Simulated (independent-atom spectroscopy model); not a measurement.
## Electron backscattering and penetration of Sm₂Mn₁₇C₂

Material: Sm₂Mn₁₇C₂, density 7.88 g/cm³ (from a DFT-relaxed cell). Monte Carlo simulation with 6000 electron tracks, free-atom Dirac elastic cross sections and the Joy-Luo stopping power; no straggling, secondaries or channelling.

Beam tilt 70° from the normal.

```tsv
beam (keV)	backscatter coefficient	mean exit energy / beam energy	depth holding 99 % of tracks (nm)	median deposition depth (nm)	radius holding 90 % of exits (nm)
7	0.59	0.81	180	44	110
20	0.58	0.82	1000	270	620
25	0.59	0.82	1500	380	900
```

Run: 1.2 s of CPU time on 1 thread of Intel(R) Xeon(R) Processor @ 2.60GHz (shared host), peak memory 0.87 GiB.
